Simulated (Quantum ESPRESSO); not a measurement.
Field gradients of Sr$_{2}$ZnWO$_{6}$ from a PBE PAW density (pw.x of a modified build of Quantum ESPRESSO, JTH datasets) with the all-electron reconstruction of Petrilli and co-workers, 22.5 Ha, k-mesh 5×5×5 through Γ:

```
CELL_PARAMETERS angstrom
      0.00000     4.03552     4.03552
      4.03552     0.00000     4.03552
      4.03552     4.03552     0.00000
ATOMIC_POSITIONS crystal
  Sr 0.75000 0.75000 0.75000
  Sr 0.25000 0.25000 0.25000
  Zn 0.50000 0.50000 0.50000
  W  0.00000 0.00000 0.00000
  O  0.75401 0.75401 0.24599
  O  0.24599 0.24599 0.75401
  O  0.24599 0.75401 0.75401
  O  0.75401 0.24599 0.24599
  O  0.75401 0.24599 0.75401
  O  0.24599 0.75401 0.24599
```
The cell was made here from a computed Materials Project entry: O5 and its equivalents moved by 0.04 Å along (0.00, 0.00, -1.00), space group kept. The parent is Sr2ZnWO6 in Fm-3m; whether this form has been observed was not checked. Stability against distortions was not tested. The run has no spin polarisation.

Vzz is the sum of three terms, each taken along its main axis: the smooth valence density, the ions (nucleus and frozen core) with the augmentation charges of all other spheres, and the all-electron minus smooth density in the atom's own sphere. The split hangs on the datasets.  Cores are frozen. Against all-electron runs on small test molecules, this scheme's |Vzz| missed by −2 to +6 % on O.

| site | smooth valence density | ions and other spheres | own sphere | Vzz (a.u.) |
|---|---|---|---|---|
| O (atoms 5, 6, 7, 8, 9, 10) | -0.247 | 0.324 | ? | ? |

What belongs in the gaps?


- O (atoms 5, 6, 7, 8, 9, 10), own sphere: 0.206
- O (atoms 5, 6, 7, 8, 9, 10), Vzz (a.u.): 0.283
